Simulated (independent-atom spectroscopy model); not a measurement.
X-ray reflectivity of GaAs / Cr / Si

Calculated: specular X-ray reflectivity by Parratt recursion with Névot-Croce roughness and Henke factors; no beam divergence or background; θ is the grazing angle of incidence, not 2θ. Photon energy 8047.8 eV; layers from the top.

| layer | density (g/cm³) | thickness (nm) | roughness of its top (nm) |
| --- | --- | --- | --- |
| GaAs | 4.74 | 7.92 | 0.11 |
| Cr | 6.84 | 7.95 | 0.27 |
| Si | 2.33 | substrate | 0.12 |

```tsv
θ (°)	log₁₀ R
0.1	-0.01
0.15	-0.02
0.2	-0.03
0.25	-0.05
0.3	-0.12
0.35	-0.35
0.4	-1.04
0.45	-1.64
0.5	-1.38
0.55	-1.51
0.6	-1.99
0.65	-2.80
0.7	-2.42
0.75	-2.21
0.8	-2.33
0.85	-2.81
0.9	-3.69
0.95	-3.09
1	-2.78
1.05	-2.82
1.1	-3.16
1.15	-3.89
1.2	-3.65
1.25	-3.24
1.3	-3.18
1.35	-3.40
1.4	-4.01
1.45	-4.53
1.5	-3.78
1.55	-3.56
1.6	-3.64
1.65	-4.04
1.7	-4.79
1.75	-4.24
1.8	-3.87
1.85	-3.82
1.9	-4.05
1.95	-4.72
2	-5.11
2.05	-4.34
```

The reflectivity stays below one half from 0.35° on. Away from its ends the grid shows 7 minima deeper than 0.02 in log₁₀ R, and log₁₀ R is -4.3 at 2.05°.
